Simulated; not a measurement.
**Is this NaB12 stable against decomposition?**

Computed with DFT PBE, scalar-relativistic, plane waves, PAW. Settings: cutoff 420 eV, Γ-centred meshes spaced at most about 0.3 Å⁻¹, and about 0.25 Å⁻¹ or finer for metals (2π included), Gaussian smearing. No spin polarisation.

Energies over the elements count from the elements' standard structures at the same level, with no fitted energy shifts.

These are static total energies at zero pressure.

The competitors are the elements and 3 reference phases of this chemical system (from databases or known types: Na2B29, Na3B20, NaB15), relaxed at the same level; other known phases may be missing.

The candidate was reached from: GdB12 type (Fm-3m).

```cif
data_structure
_symmetry_space_group_name_H-M 'P 1'
_symmetry_Int_Tables_number 1
_cell_length_a 5.2885
_cell_length_b 5.2885
_cell_length_c 5.2885
_cell_angle_alpha 60.000
_cell_angle_beta 60.000
_cell_angle_gamma 60.000
_cell_volume 104.59
loop_
_atom_site_label
_atom_site_type_symbol
_atom_site_fract_x
_atom_site_fract_y
_atom_site_fract_z
_atom_site_occupancy
Na1 Na 0.00000 0.00000 0.00000 1
B1 B 0.83634 0.16366 0.50000 1
B2 B 0.16366 0.83634 0.50000 1
B3 B 0.50000 0.83634 0.16366 1
B4 B 0.16366 0.50000 0.50000 1
B5 B 0.50000 0.50000 0.83634 1
B6 B 0.50000 0.50000 0.16366 1
B7 B 0.50000 0.83634 0.50000 1
B8 B 0.16366 0.50000 0.83634 1
B9 B 0.83634 0.50000 0.50000 1
B10 B 0.50000 0.16366 0.50000 1
B11 B 0.83634 0.50000 0.16366 1
B12 B 0.50000 0.16366 0.83634 1
```

**Question.** Is it stable, and against what?

**Answer.** Not stable. Its formation energy is 0.105 eV/atom. The lowest competing mixture at this composition is this:

| phase | space group | source | share of atoms | ΔE_f (eV/atom) |
| --- | --- | --- | --- | --- |
| Na3B20 | Cmmm (No. 65) | Materials Project | 0.2123 | -0.060 |
| NaB15 | Imma (No. 74) | Materials Project | 0.7877 | -0.051 |

The mixture lies at -0.053 eV/atom, and the candidate lies 158 meV/atom above it. The candidate matches no cell in the subsets of the Crystallography Open Database and the Materials Project at hand. It is metastable at best. Whether it is a true minimum wasn't tested by phonons. It holds B–B bonds in all directions (shortest 1.73 Å).
